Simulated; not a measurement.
Is this SiNiGe₄ stable against decomposition?

These are results of DFT PBE, scalar-relativistic, plane waves, PAW, not measurements. Settings: cutoff 420 eV, Γ-centred meshes spaced at most about 0.3 Å⁻¹, and about 0.25 Å⁻¹ or finer for metals (2π included), Gaussian smearing. No spin polarisation.

Energies over the elements count from the elements' standard structures at the same level, with no fitted energy shifts.

These are static total energies at zero pressure.

The competitors are the elements and 18 reference phases of this chemical system (from databases or known types, among them Ni19Ge12, Ni2Ge, Ni3Ge, Ni5Ge3, Ni7Ge4, NiGe, NiGe2, NiGe3), relaxed at the same level; some compounds that the Crystallography Open Database lists (Si12Ni31) aren't among them, so the margin is a lower bound.

The candidate was reached from: TbCeO4 type (P4/mmm).

Space group P4/mmm (No. 123). a = 4.208 Å, b = 4.208 Å, c = 6.082 Å, α = 90.00°, β = 90.00°, γ = 90.00°
| atom | site | symmetry | x | y | z |
| --- | --- | --- | --- | --- | --- |
| Si | 1d | 4/mmm | 0.5000 | 0.5000 | 0.5000 |
| Ni | 1a | 4/mmm | 0.0000 | 0.0000 | 0.0000 |
| Ge | 4i | 2mm. | 0.5000 | 0.0000 | 0.7703 |

Q: Is it stable, and against what?

A: Not stable. Its formation energy is 0.081 eV/atom. The lowest competing mixture at this composition is this:

| phase | space group | source | share of atoms | ΔE_f (eV/atom) |
| --- | --- | --- | --- | --- |
| Ge | - | element | 0.6667 | -0.0032 |
| SiNi | Pnma (No. 62) | COD | 0.3333 | -0.505 |

The lowest database cell of Ge (-0.0032) lies slightly below the reference, hence the non-zero entry.

The mixture lies at -0.170 eV/atom, and the candidate lies at least 0.25 eV/atom above it. The candidate matches no cell in the subsets of the Crystallography Open Database and the Materials Project at hand. A phase this far over the hull is unlikely to be made.
